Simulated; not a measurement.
An input for a plane-wave PAW code:

```yaml
crystal:
  lattice:
    - [4.0435682725, 0.0, 0.0]
    - [-2.0217841363, 3.5018328459, 0.0]
    - [0.0, 0.0, 4.112230366]
  atoms:
    - { symbol: Th, position: [0.0, 0.0, 0.0] }
    - { symbol: Co, position: [0.6666666667, 0.3333333333, 0.5], spin: 0.05 }
    - { symbol: Si, position: [0.3333333333, 0.6666666667, 0.5] }
basis:
  ecutwfc: 420
  ecutrho_ratio: 4
kpoints:
  mp_grid: { grid: [10, 10, 8] }
hamiltonian:
  xc: pbesol
scf:
  occupations: { method: gaussian, width: 0.05 }
output:
  forces: true
  stress: true
  eigenvalues: true
  populations: true
  write_density: true
  write_potential: true
  elf: true
  volumetric_format: npy
magnetization:
  spin_polarized: true
relax:
  f_tol: 0.01
  max_steps: 40
  cell: { stress_tol: 0.1, fix: [volume] }
```

Launched as:
```sh
dft run input.yaml --threads 4 --pin off --max-ram 4096MiB --backend cpu --events-out ev --progress --plain --runs-dir out
```

This is a trial structure made by placing the elements on a prototype's sites, so it needn't be the stable form.

The output:

```
Pseudopotentials: kind: paw
Pseudopotential: Th, paw, valence charge 12, recommended cutoff 420 eV (normal), Th.paw
Pseudopotential: Co, paw, valence charge 17, recommended cutoff 420 eV (normal), Co.paw
Pseudopotential: Si, paw, valence charge 4, recommended cutoff 420 eV (normal), Si.paw
Crystal: 3 atoms, lattice volume = 58.229 Å³
Basis set: ecut = 420 eV, 1153 PW (Γ), exchange–correlation on 60×60×60 points (8 copies of the dense FFT grid, shifted against one another)
Bands: 21, of which v1, the nominal top of the filled ones, is band 17 counted from 1 (16 counted from 0)
Symmetry: 12 space group operations
Space group: P-6m2 (ITA 187), of the structure as read, at distance tolerance 3.9e-5 Å
Magnetic group: BNS 187.209 (UNI 1439), of the structure as read, at distance tolerance 3.9e-5 Å
k-points: 70 of 800 (time reversal used)
Initial density: superposition of atomic densities (chi_scale 0.1, normalization cell, long waves kept (reshape's long-wave potential 0.00 eV rms))
Starting moments: Σ|m| = 0.05 μB on 1 of 3 sites
Initial wavefunctions: pseudopotential atomic-orbital guess
Functional: x = pbesol(κ = 0.804, μ = 0.12346), c = pbesol(β = 0.046)
```

SCF trace (energy estimate counted from the last row; the run made several SCF loops, for ionic steps, more bands or searches for a lower state, numbered loop.iteration):
```
iteration   ΔE (eV)  density residual (eV)  M (μB)
      1.1    -1.170                 7.18e0   0.061
      1.2     1.642                7.02e-1   0.060
      1.3     1.162                5.68e-1   0.059
      1.4     0.134                9.16e-1   0.064
      1.5     0.087                3.44e-1   0.066
      1.6     0.014                6.52e-2   0.058
      1.7   1.7e-03                8.49e-3   0.052
      1.8  -1.9e-03                3.22e-2   0.052
      1.9   2.6e-04                1.51e-3   0.052
     1.10   8.4e-05                1.06e-5   0.050
     1.11   8.4e-05                4.06e-5   0.048
     1.12   8.0e-05                1.01e-5   0.044
     1.13   7.8e-05                1.98e-6   0.041
        …         …                      …       …
      3.9     0.000               7.95e-12   0.000
     3.10     0.000               1.36e-11   0.000
     3.11     0.000               1.67e-10   0.000
     3.12     0.000               5.41e-12   0.000
```

```
SCF converged after 12 iterations
Magnetization: 0.0000 μB (16.5000 up, 16.5000 down)
Absolute magnetization: 0.0000 μB (∫|ρ↑−ρ↓|, with the PAW one-centre terms)
Per-site moments (μB) at R_I (Å): [(0.00000, 1.28346), (0.00000, 0.96249), (0.00000, 0.96249)]
Free energy (F): -18772.591995 eV
E sigma→0 (E₀):  -18772.588826 eV
Entropy (-TS):   -0.006338 eV (-2.113 meV/atom)
Fermi energy:    14.182908 eV
--- Forces (eV/Å), atoms counted from 1 ---
  atom   1  Th     0.00000000     0.00000000     0.00000000
  atom   2  Co     0.00000000     0.00000000     0.00000000
  atom   3  Si     0.00000000     0.00000000     0.00000000
--- Stress (GPa, compression-positive) ---
       -4.954812       0.000000       0.000000
        0.000000      -4.954812       0.000000
        0.000000       0.000000      -4.832607
  P = ⅓ Tr σ = -4.9141 GPa (-49.141 kbar)
--- Band table (eV; the first three rows and the last of 140) ---
  k-point 0 ↑: bands = ["-79.8521", "-43.3184", "-43.3184", "-43.2502", "-24.9377", "-2.7841", "-2.6156", "-2.6156", "4.8518", "11.3736", "11.3913", "11.3913", "12.8677", "12.8677", "14.0418", "14.1362", "14.4042", "14.4042", "16.0557", "16.7012", "16.7012"]
  k-point 1 ↑: bands = ["-79.8521", "-43.3184", "-43.3184", "-43.2502", "-24.9354", "-2.8852", "-2.6083", "-2.6083", "5.1005", "11.3108", "11.3562", "11.3562", "12.8466", "12.8466", "13.5931", "14.4514", "14.4514", "14.4624", "16.0128", "16.6065", "16.6065"]
  k-point 2 ↑: bands = ["-79.8520", "-43.3183", "-43.3183", "-43.2503", "-24.9299", "-3.1136", "-2.5907", "-2.5907", "5.7488", "10.8939", "11.2808", "11.2808", "12.7464", "12.7464", "13.1897", "14.6469", "14.6469", "15.0195", "15.9139", "16.4844", "16.4844"]
  k-point 69 ↓: bands = ["-79.8520", "-43.3189", "-43.3187", "-43.2504", "-24.8854", "-3.1422", "-3.1113", "-2.9981", "6.6315", "9.6226", "11.8588", "12.6342", "12.7748", "13.1097", "13.2564", "13.4514", "13.8199", "14.4221", "16.3334", "16.5577", "16.7397"]
--- Relaxed structure (2 steps of the walk, 2 accepted, 1 SCFs on fresh bases) ---
  F+E_penalty+E_count = -18772.59199512 eV   max|allowed force component| = 1.234e-16 eV/Å   (the final SCF, on the basis selected at the relaxed cell)
  cell:  # Å, volume = 58.2288 Å³
    - [4.04141, 0.00000, 0.0]
    - [-2.02070, 3.49996, 0.0]
    - [0.0, 0.0, 4.11663]
  atoms:
    - { symbol: Th, position: [0.00000, 0.00000, 0.0] }
    - { symbol: Co, position: [0.66667, 0.33333, 0.50000] }
    - { symbol: Si, position: [0.33333, 0.66667, 0.50000] }
--- Löwdin populations: 3 sites ---
  site symbol       q [e]    m [muB]
     0     Th     11.9337     0.0000
     1     Co     16.6039     0.0000
     2     Si      4.2471     0.0000
```

In short (PBEsol): energy lowered by 0.0 meV/atom, pressure -4.9 GPa, gap on the mesh zero (metallic), no spin moment left.

Run time: 31 s on 4 threads of Arm Neoverse V1 (shared host), peak memory 0.56 GiB.

Total energies depend on the potentials used, so only differences within one code and one set of settings carry meaning.

Scalar-relativistic only: spin–orbit splittings of the heavy atoms' levels are missing. The starting moments died out; a magnetic state reached from other starts isn't excluded.
